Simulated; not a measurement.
Input:

Input:
```yaml
crystal:
  lattice:
    - [2.7610016715, 0.0, 0.0]
    - [-1.3805008357, 2.3910975874, 0.0]
    - [0.0, 0.0, 17.824]
  atoms:
    - { symbol: Re, position: [0.0, 0.0, 0.625] }
    - { symbol: Re, position: [0.3333333333, 0.6666666667, 0.75] }
    - { symbol: Re, position: [0.0, 0.0, 0.875] }
    - { symbol: Re, position: [0.3333333333, 0.6666666667, 0.0] }
    - { symbol: Re, position: [0.0, 0.0, 0.125] }
    - { symbol: Re, position: [0.3333333333, 0.6666666667, 0.25] }
    - { symbol: Re, position: [0.0, 0.0, 0.375] }
    - { symbol: Re, position: [0.6666666667, 0.3333333333, 0.5] }
kpoints:
  mp_grid: { grid: [14, 14, 2] }
hamiltonian:
  xc: r2scan
  pseudopotentials: { paw: { folder: ./paw }, kind: paw }
scf:
  occupations: { method: gaussian, width: 0.1 }
relax:
  f_tol: 0.02
  max_steps: 150
  cell: {}
output: { eigenvalues: true }
```

Output (shortened):

```
Pseudopotential: Re, paw, valence charge 15
Functional definition: r2SCAN
Crystal: 8 atoms, lattice volume = 117.671 Å³
Basis set: ecut = 500 eV, 2873 PW (Γ), exchange–correlation on 96×96×540 points (64 copies of the dense FFT grid, shifted against one another)
Bands: 72, of which v1, the nominal top of the filled ones, is band 60 counted from 1 (59 counted from 0)
Symmetry: 12 space group operations
Space group: P-6m2 (ITA 187), of the structure as read, at distance tolerance 4.9e-5 Å
k-points: 48 of 392 (time reversal used)
SCF 1 converged in 10 iterations: F = -87055.059976 eV  dr2 = 1.08e-8
relax step   1: F+E_penalty+E_count = -87055.05997646 eV  Δ(F+E_penalty+E_count) = +0.000e0 eV  max|allowed force component| = 1.207e-1 eV/Å  Δτ_max = 0.0000 Å  P = -0.364 GPa  Ω = 117.671 Å³  (10 SCF iters, dr2 threshold 1.00e-7 eV, accepted)
Crystal: 8 atoms, lattice volume = 117.222 Å³
Basis set: ecut = 500 eV, 2861 PW (Γ), exchange–correlation on 96×96×540 points (64 copies of the dense FFT grid, shifted against one another)
SCF 2 converged in 7 iterations: F = -87055.056838 eV  dr2 = 2.29e-7
relax step   2: F+E_penalty+E_count = -87055.05683825 eV  Δ(F+E_penalty+E_count) = +3.138e-3 eV  max|allowed force component| = 1.167e-1 eV/Å  Δτ_max = 0.0177 Å  P = +1.170 GPa  Ω = 117.222 Å³  energy of the carried Pulay correction = +3.354e-5 eV  (7 SCF …
Crystal: 8 atoms, lattice volume = 117.570 Å³
the search or the solves at the SCF's close seem to have found levels that the self-consistency loop had missed (the run counts 2) …
SCF 3 converged in 11 iterations: F = -87055.061990 eV  dr2 = 2.35e-11
relax step   3: F+E_penalty+E_count = -87055.06199001 eV  Δ(F+E_penalty+E_count) = -2.014e-3 eV  max|allowed force component| = 1.555e-2 eV/Å  Δτ_max = 0.0074 Å  P = -0.022 GPa  Ω = 117.570 Å³  energy of the carried Pulay correction = +7.514e-6 eV  (11 SCF iters, accepted)
Crystal: 8 atoms, lattice volume = 117.565 Å³
SCF 4 converged in 6 iterations: F = -87055.062020 eV  dr2 = 5.38e-9
relax step   4: F+E_penalty+E_count = -87055.06201955 eV  Δ(F+E_penalty+E_count) = -2.954e-5 eV  max|allowed force component| = 5.736e-3 eV/Å  Δτ_max = 0.0008 Å  P =  0.000 GPa  Ω = 117.565 Å³  energy of the carried Pulay correction = +7.943e-6 eV  (6 SCF …
Crystal: 8 atoms, lattice volume = 117.565 Å³
SCF 5 converged in 4 iterations: F = -87055.062009 eV  dr2 = 4.97e-11
relax step   5: F+E_penalty+E_count = -87055.06200877 eV  Δ(F+E_penalty+E_count) = +1.078e-5 eV  max|allowed force component| = 5.721e-3 eV/Å  Δτ_max = 0.0000 Å  P =  0.000 GPa  Ω = 117.565 Å³  stress off target by 1.19e-2 GPa  SCF on the basis re-selected at …
SCF converged after 4 iterations
Stability not checked: this state was not tested for a lower state beside it, because too few of the mixer's solves of this state at the end of the SCF gave a …
Free energy (F): -87055.062009 eV
Harris-Foulkes:  -87055.062009 eV  (|F-HF|=2.91e-11)
Internal energy: -87055.037324 eV  (E = F + TS)
E sigma→0 (E₀):  -87055.049666 eV
Entropy (-TS):   -0.024685 eV (-3.086 meV/atom)
Fermi energy:    23.938065 eV
--- Per-component energies (eV) ---
  E_band       = -689.608392
  E_kinetic    = 4187.797505
  E_local      = -6173.886996  (includes V_loc(G=0)·N_el)
  E_nonlocal   = 648.904080
  E_hartree    = 2159.933669
  E_xc         = -2696.780922
  E_vxc        = -2568.574668  (∫ρ·V_xc dr)
  E_paw        = -69896.399082  (= ΣΔE_a)
  E_vpaw       = -1237.829543  (= ΣTr[D̂ρ^β])
  E_aug_tail   = 0.000134  (compensation charges beyond the density's cutoff)
  E_vtau       = 134.113634  (kinetic-family band-sum trace: ∫τ·v_τ [+ j·A + Jᵃ·Aᵃ] dr)
  E_ewald      = -15280.837402
  E_core_change = -3.768308  (= ΣΔE_core)
  E_smearing   = -0.024685  (= −TS)
  E_closure    =  0.000000  (closes the sum)
  Σ components = -87055.062009   (vs F -87055.062009, Δ=0.00e0)
--- Forces (eV/Å), atoms counted from 1 ---
  atom   1  Re     0.00000000     0.00000000    -0.00430630
  atom   2  Re     0.00000000     0.00000000    -0.00046816
  atom   3  Re     0.00000000     0.00000000     0.00572050
  atom   4  Re     0.00000000     0.00000000     0.00000000
  atom   5  Re     0.00000000     0.00000000    -0.00572050
  atom   6  Re     0.00000000     0.00000000     0.00046816
  atom   7  Re     0.00000000     0.00000000     0.00430630
  atom   8  Re     0.00000000     0.00000000     0.00000000
  max |Σ_I F_I| component: 5.58e-17 eV/Å
--- Stress (GPa, compression-positive) ---
       -0.006169       0.000000       0.000000
        0.000000      -0.006169       0.000000
        0.000000       0.000000       0.011893
  P = ⅓ Tr σ = -0.0001 GPa (-0.001 kbar)
--- Band table (eV; the first three rows and the last of 48) ---
  k-point 0: bands = ["-57.9540", "-57.9034", "-57.8836", "-57.8356", "-57.8328", "-57.8078", "-57.7563", "-57.7224", "-19.8126", "-19.6194", "-19.6005", "-19.1855", "-19.1183", "-18.6941", "-18.6941", "-18.6752", "-18.6637", "-18.6504", "-18.6504", …
  k-point 1: bands = ["-57.9540", "-57.9040", "-57.8821", "-57.8431", "-57.8231", "-57.8110", "-57.7561", "-57.7224", "-19.7918", "-19.7181", "-19.4060", "-19.4038", "-18.8982", "-18.8852", "-18.6940", "-18.6940", "-18.6514", "-18.6514", "-18.6003", …
  k-point 2: bands = ["-57.9487", "-57.8983", "-57.8790", "-57.8318", "-57.8285", "-57.8040", "-57.7527", "-57.7195", "-19.7921", "-19.6060", "-19.5869", "-19.1910", "-19.1258", "-18.7425", "-18.7095", "-18.7081", "-18.6978", "-18.6901", "-18.6644", …
  k-point 47: bands = ["-57.8265", "-57.7779", "-57.7776", "-57.7594", "-57.7594", "-57.6919", "-57.6746", "-57.6737", "-19.5562", "-19.5494", "-19.5127", "-19.4764", "-19.4389", "-19.4210", "-19.3916", "-19.3582", "-19.3119", "-19.2712", "-19.2314", …
--- Relaxed structure (4 steps of the walk, 3 accepted, 1 SCFs on fresh bases) ---
  F+E_penalty+E_count = -87055.06200877 eV   max|allowed force component| = 5.721e-3 eV/Å   (the final SCF, on the basis selected at the relaxed cell)
  cell:  # Å, volume = 117.5645 Å³
    - [2.757976082244896, -2.883586557688076e-11, 0.0]
    - [-1.3789880410974753, 2.3884773502683783, 0.0]
    - [0.0, 0.0, 17.8469737468282]
  atoms:
    - { symbol: Re, position: [-9.251858538004442e-18, -2.0816681711721688e-17, 0.6251560274233225] }
    - { symbol: Re, position: [0.3333333333333333, 0.6666666666666667, 0.7495554423045586] }
    - { symbol: Re, position: [-9.251858538004442e-18, -2.0816681711721688e-17, 0.8749772953693484] }
    - { symbol: Re, position: [0.3333333333333333, 0.6666666666666667, 0.0] }
    - { symbol: Re, position: [-9.251858538004442e-18, -2.0816681711721688e-17, 0.12502270463065154] }
    - { symbol: Re, position: [0.3333333333333333, 0.6666666666666667, 0.25044455769544144] }
    - { symbol: Re, position: [-9.251858538004442e-18, -2.0816681711721688e-17, 0.37484397257667734] }
    - { symbol: Re, position: [0.6666666666666667, 0.3333333333333333, 0.49999999999999994] }
```

Cost: about 6 core-minutes (a rough figure) on shared cores.

The start of the workflow was typed in or built on a structure type; neither database checked (COD, Materials Project) lists it. It is not the phase usual at ambient conditions (space group No. 194). Symmetry was held in the r²SCAN relaxation; its stability against distortions is not shown here. No spin polarisation was allowed. Spin–orbit coupling is left out wherever it is not named.

Potentials: the earlier of the program's two PAW sets. The files were generated under PBE; for other functionals the program regenerates the frozen cores, and for LDA and PBEsol the local potential too.

The program is a plane-wave DFT code.
